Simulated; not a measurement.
A run. Input:

Input:
```yaml
crystal:
  lattice:
    - [3.125199557, 0.0, 0.0]
    - [-1.5625997785, 2.7065022083, 0.0]
    - [0.0, 0.0, 7.3585162011]
  atoms:
    - { symbol: Ga, position: [0.5, 0.0, 0.5] }
    - { symbol: Ga, position: [0.0, 0.5, 0.1666666667] }
    - { symbol: Ga, position: [0.5, 0.5, 0.8333333333] }
    - { symbol: N, position: [0.5, 0.0, 0.0] }
    - { symbol: N, position: [0.0, 0.5, 0.6666666667] }
    - { symbol: N, position: [0.5, 0.5, 0.3333333333] }
kpoints:
  mp_grid: { grid: [10, 10, 4] }
  band_path:
    path:
      - [[0.0, 0.0, 0.0], [0.5, 0.0, 0.0], [0.3333333333, 0.3333333333, 0.0], [0.0, 0.0, 0.0], [0.0, 0.0, 0.5], [0.5, 0.0, 0.5], [0.3333333333, 0.3333333333, 0.5], [0.0, 0.0, 0.5]]  # Γ-M-K-Γ-A-L-H-A
      - [[0.5, 0.0, 0.5], [0.5, 0.0, 0.0]]  # L-M
      - [[0.3333333333, 0.3333333333, 0.5], [0.3333333333, 0.3333333333, 0.0]]  # H-K
      - [VBM, CBM]
    npoints: 12
basis: { xc_grid: 2 }
hamiltonian:
  xc: pbesol
  pseudopotentials: { kind: paw }
scf:
  n_extra_bands: 12
  convergence: { dr2_threshold: 0.0000000001 }
  occupations: { method: fixed }
checkpoint: { write: static.run }
output:
  forces: true
  stress: true
  eigenvalues: true
  cutoff_correction: 700 eV
  dos:
    e_range: [-15.0, 12.0]
    de: 0.05
    nscf_kmesh: { grid: [15, 15, 6] }
    projected: { site_lists: { cell: [Ga, N] } }
```

Output (shortened):

```
Pseudopotential: Ga, paw, valence charge 13
Pseudopotential: N, paw, valence charge 5
Functional definition: PBEsol
Crystal: 6 atoms, lattice volume = 62.241 Å³
Basis set: ecut = 420 eV, 1201 PW (Γ), exchange–correlation on 48×48×100 points (8 copies of the dense FFT grid, shifted against one another)
Bands: 39, of which v1, the nominal top of the filled ones, is band 27 counted from 1 (26 counted from 0)
Symmetry: 12 space group operations
Space group: P6222 (ITA 180), of the structure as read, at distance tolerance 4.0e-5 Å
k-points: 42 of 400 (time reversal used)
SCF iter   1: F=—  HF=-12366.468636 eV  |F-HF|=—  |Δ(HF+E_count)|=         —  Δρ=1.45e-2  dr2=1.22e-1  ethr=1.77e-3  ⟨swp⟩=4.7  Hψ=5297  notcnv=0  defer=376
preconditioner: auto → Resta (q_TF=auto, 2.664 Å⁻¹)
SCF iter   2: F=—  HF=-12366.434379 eV  |F-HF|=—  |Δ(HF+E_count)|=   3.43e-2  Δρ=2.61e-3  dr2=2.56e-3  ethr=2.26e-4  ⟨swp⟩=2.0  Hψ=2172  notcnv=0  defer=418
SCF iter   3: F=—  HF=-12366.433938 eV  |F-HF|=—  |Δ(HF+E_count)|=   4.40e-4  Δρ=1.22e-3  dr2=5.04e-4  ethr=4.74e-6  ⟨swp⟩=2.8  Hψ=2597  notcnv=0  defer=419
SCF iter   4: F=—  HF=-12366.433911 eV  |F-HF|=—  |Δ(HF+E_count)|=   2.76e-5  Δρ=3.58e-4  dr2=5.13e-5  ethr=9.33e-7  ⟨swp⟩=2.1  Hψ=2619  notcnv=0  defer=415
SCF iter   5: F=—  HF=-12366.433850 eV  |F-HF|=—  |Δ(HF+E_count)|=   6.12e-5  Δρ=1.03e-4  dr2=3.36e-6  ethr=9.51e-8  ⟨swp⟩=2.0  Hψ=2551  notcnv=0  defer=213
SCF iter   6: F=—  HF=-12366.433856 eV  |F-HF|=—  |Δ(HF+E_count)|=   6.42e-6  Δρ=2.43e-5  dr2=2.43e-7  ethr=6.22e-9  ⟨swp⟩=2.1  Hψ=2555  notcnv=0  defer=213
SCF iter   7: F=—  HF=-12366.433856 eV  |F-HF|=—  |Δ(HF+E_count)|=   6.71e-8  Δρ=3.06e-6  dr2=2.55e-9  ethr=4.50e-10  ⟨swp⟩=2.1  Hψ=2523  notcnv=0  defer=213
SCF iter   8: F=-12366.433856 eV  HF=-12366.433856 eV  |F-HF|=0.00e0  |Δ(HF+E_count)|=   1.79e-9  Δρ=4.61e-7  dr2=8.13e-11  ethr=1.00e-12  ⟨swp⟩=8.1  Hψ=9010  notcnv=0
SCF 1 converged in 8 iterations: F = -12366.433856 eV  dr2 = 8.13e-11
NSCF: frozen V_eff on 28 k-points
NSCF: frozen V_eff on 28 k-points
NSCF: frozen V_eff on 16 k-points
NSCF: frozen V_eff on 6 k-points
NSCF: frozen V_eff on 6 k-points
NSCF: frozen V_eff on 6 k-points
NSCF: frozen V_eff on 6 k-points
NSCF: frozen V_eff on 6 k-points
NSCF: frozen V_eff on 3 k-points
NSCF: frozen V_eff on 124 k-points
NSCF: frozen V_eff on 108 k-points
SCF converged after 8 iterations
Free energy (F): -12366.433856 eV
Harris-Foulkes:  -12366.433856 eV  (|F-HF|=0.00e0)
Internal energy: -12366.433856 eV  (E = F + TS)
E sigma→0 (E₀):  -12366.433856 eV
Estimated correction to a cutoff of 700 eV: -0.022558 eV
Fermi energy:    11.218734 eV
--- Per-component energies (eV) ---
  E_band       = 51.528181
  E_kinetic    = 739.525290
  E_local      = -5395.315125  (includes V_loc(G=0)·N_el)
  E_nonlocal   = 1427.332050
  E_hartree    = 2497.379084
  E_xc         = -383.243568
  E_vxc        = -401.875179  (∫ρ·V_xc dr)
  E_paw        = -6228.569533  (= ΣΔE_a)
  E_vpaw       = -1312.897305  (= ΣTr[D̂ρ^β])
  E_aug_tail   = 0.000084  (compensation charges beyond the density's cutoff)
  E_ewald      = -5026.215367
  E_core_change = 2.673230  (= ΣΔE_core)
  E_smearing   =  0.000000  (= −TS)
  E_closure    = 0.000000  (closes the sum)
  Σ components = -12366.433856   (vs F -12366.433856, Δ=0.00e0)
  [band-id]    e_kinetic+e_local+e_nonlocal+2·e_hartree+e_vxc+e_vpaw+e_augmentation_tail = 51.527982   (vs E_band 51.528181, Δ=-1.99e-4)
--- Forces (eV/Å), atoms counted from 1 ---
  atom   1  Ga     0.00000000     0.00000000     0.00000000
  atom   2  Ga     0.00000000     0.00000000     0.00000000
  atom   3  Ga     0.00000000     0.00000000     0.00000000
  atom   4  N      0.00000000     0.00000000     0.00000000
  atom   5  N      0.00000000     0.00000000     0.00000000
  atom   6  N      0.00000000     0.00000000     0.00000000
  max |Σ_I F_I| component: 7.40e-17 eV/Å
--- Stress (GPa, compression-positive) ---
       -0.005105       0.000000       0.000000
        0.000000      -0.005105       0.000000
        0.000000       0.000000       0.003439
  P = ⅓ Tr σ = -0.0023 GPa (-0.023 kbar)
--- Band table (eV; the first three rows and the last of 42) ---
  k-point 0: bands = ["-5.3908", "-3.8917", "-3.8917", "-2.6359", "-2.6359", "-2.5789", "-2.5493", "-2.5493", "-2.5143", "-2.5143", "-2.5122", "-2.5104", "-2.4301", "-2.4301", "-2.3814", "-2.2932", "-2.0530", "-2.0530", "5.4456", "5.4456", "9.0061", …
  k-point 1: bands = ["-5.2696", "-4.4155", "-3.5449", "-2.7116", "-2.5987", "-2.5902", "-2.5673", "-2.5300", "-2.5051", "-2.5017", "-2.4946", "-2.4745", "-2.4539", "-2.4118", "-2.3796", "-2.3254", "-2.2760", "-1.6553", "4.1832", "7.0175", "9.1416", …
  k-point 2: bands = ["-4.9232", "-4.9232", "-3.4357", "-2.7389", "-2.6206", "-2.5952", "-2.5952", "-2.4873", "-2.4873", "-2.4803", "-2.4803", "-2.4614", "-2.4099", "-2.4099", "-2.4051", "-2.3593", "-2.3593", "-1.4118", "3.6573", "8.6528", "8.6528", "9.5207", …
  k-point 41: bands = ["-3.9160", "-3.8914", "-3.7032", "-2.7627", "-2.5745", "-2.5533", "-2.5298", "-2.5075", "-2.5059", "-2.4619", "-2.4324", "-2.4320", "-2.3135", "-2.3103", "-2.2548", "-1.1165", "-0.4999", "-0.1269", "4.0974", "4.9937", "6.0421", …
```

Cost: about 40 core-seconds (a rough figure) on shared cores.

Space group P6_222. The start of the workflow was typed in or built on a structure type; neither database checked (COD, Materials Project) lists it. It is not the phase usual at ambient conditions (space group No. 186, 216). Symmetry was held in the PBEsol relaxation; its stability against distortions is not shown here. Spin–orbit coupling is left out wherever it is not named.

Potentials: the later of the program's two PAW sets.

The program is a plane-wave DFT code.
